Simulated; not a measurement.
Relaxed-ion elastic tensor of TaC (zinc blende, F-43m) in GPa (Voigt order), the unnamed program at the PBEsol level (PAW); density 11.66 g/cm³, 13.74 Å³ per atom.

```
     1    2    3     4     5     6
-  ---  ---  ---  ----  ----  ----
1  336  188  188   0.0   0.0   0.0
2  188  336  188   0.0   0.0   0.0
3  188  188  336   0.0   0.0   0.0
4  0.0  0.0  0.0  85.7   0.0   0.0
5  0.0  0.0  0.0   0.0  85.7   0.0
6  0.0  0.0  0.0   0.0   0.0  85.7
```

Task: Is the crystal mechanically stable?

Result: Yes: the smallest eigenvalue of C is 85.7 GPa.

Task: Work out the Voigt, Reuss and Hill averages.

Result: K_V = 237, K_R = 237, K_H = 237; G_V = 81.2, G_R = 80.7, G_H = 80.9 GPa.

Task: Give Young's modulus, Poisson's ratio, Pugh's ratio and the universal anisotropy index.

Result: E = 9KG/(3K + G) = 218 GPa; ν = 0.35; K/G = 2.93 (ductile by the Pugh limit of 1.75); A_U = 5G_V/G_R + K_V/K_R − 6 = 0.02.

Task: Estimate the sound speeds and the Debye temperature.

Result: v_l = √((K + 4G/3)/ρ) = 5440 m/s, v_t = √(G/ρ) = 2640 m/s, mean 2960 m/s; Θ = (h/k)(3n/4πV)^(1/3) v_m = 368 K.

Task: Give the Zener ratio and Young's modulus along [100], [110] and [111].

Result: A = 2C44/(C11 − C12) = 1.15; 1/E = S11 − 2(S11 − S12 − S44/2)Γ with Γ = 0, 1/4, 1/3 gives 202, 222, 230 GPa.

Task: Solve the Christoffel equation for the three sound speeds along [100], [110], [111].

Result: Eigenvalues of C_ijkl n_j n_l equal ρv². In km/s, slowest first: [100] 2.71, 2.71, 5.37; [110] 2.52, 2.71, 5.46; [111] 2.59, 2.59, 5.49.

The start of the workflow was typed in or built on a structure type; neither database checked (COD, Materials Project) lists it. It is not the phase usual at ambient conditions (space group No. 225). The cell was relaxed with PBEsol under the symmetry of its start; of distortions, only those at the zone centre were tested. The run is not spin-polarised. As this level gives no gap, shear constants depend on the k-mesh and smearing (Fermi–Dirac, 0.1 eV here). Scalar-relativistic: spin–orbit coupling is off unless named, which matters more the heavier the elements.

Potentials: the earlier of the program's two PAW sets. The files were generated under PBE; for other functionals the program regenerates the frozen cores, and for LDA and PBEsol the local potential too.
